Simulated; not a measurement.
GeSe (rock salt, Fm-3m) under volume change, HSE06 in a plane-wave PAW code, scaled uniformly.

```tsv
V (Å³/atom)	E − E(relaxed) (meV/atom)	P (GPa)	gap on the k-mesh (eV)
20.225	37.7	6.75	0.30
20.892	15.7	3.92	0.15
21.559	4.2	2.09	0.05
22.226	0.0	-0.01	0.17
22.893	3.9	-1.80	0.28
23.559	14.6	-3.34	0.39
24.226	31.3	-4.65	0.48
```

Q: What does a third-order Birch–Murnaghan fit to the pressures give for V₀, B₀ and B′?

A: V₀ = 22.21 Å³/atom, B₀ = 61.6 GPa, B′ = 3.1. These are effective values over the whole range: the gap closes and the band edges appear to swap between 21.559 and 20.892 Å³/atom, which puts a step in the pressure that a smooth fit can't follow. The step's size is largely an artefact of the 6×6×6 k-mesh, where the band edges lie at L and each L point switches its occupation at once; a denser mesh would smooth it. B′ suffers most, so neither it nor B₀ is converged here.

The gaps at the two smallest volumes hold only on the 6×6×6 k-mesh with fixed occupations. Once the edges have swapped, bands without spin–orbit coupling can cross between mesh points, so the rise of the gap on compression is no sign of a true insulator.

The cell is a constructed one: a structure type filled with these elements; the Crystallography Open Database copy checked does not list it. It is not the phase usual at ambient conditions (space group No. 62). The HSE06 relaxation kept the symmetry of its start; its stability against distortions is not shown here. Scalar-relativistic: spin–orbit coupling is off unless named, which matters more the heavier the elements.

Potentials: the later of the program's two PAW sets.
